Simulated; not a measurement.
NiC₂N₂:
```
CELL_PARAMETERS angstrom
      3.36931    -3.41551     0.00000
      3.36931     3.41551     0.00000
      0.00000     0.00000    26.00000
ATOMIC_POSITIONS crystal
  Ni 0.99920 0.00080 0.50000
  C  0.37417 0.99462 0.50000
  N  0.61519 0.99395 0.50000
  C  0.00538 0.62583 0.50000
  N  0.00605 0.38481 0.50000
```
Free-standing layer in the xy plane with vacuum along z and no interaction between images.

Relaxed with r²SCAN+D4.

Problem. All from the unnamed program at the r²SCAN+D4 level (PAW), unless another level is named. Give the ionisation potential (Kohn–Sham).

Solution. 6.57 eV.

Problem. And the electron affinity (Kohn–Sham)?

Solution. 4.13 eV.

Problem. Give the electron effective mass, in the valley at Y.

Solution. 0.72 along x, 0.68 along y (mₑ).

Problem. What about the HSE06 gap on the r²SCAN+D4 cell?

Solution. 4.66 eV.

Space group Amm2. The layer was typed in or built on a layer type; whether it exists free-standing was not checked. It is flat by the symmetry kept. The r²SCAN+D4 relaxation kept the symmetry of its start; whether a distortion lowers the energy is not shown. The workflow began spin-polarised and lost its moments. The cell computed holds one magnetic atom, so no antiferromagnetic order was within reach.

Potentials: the later of the program's two PAW sets.
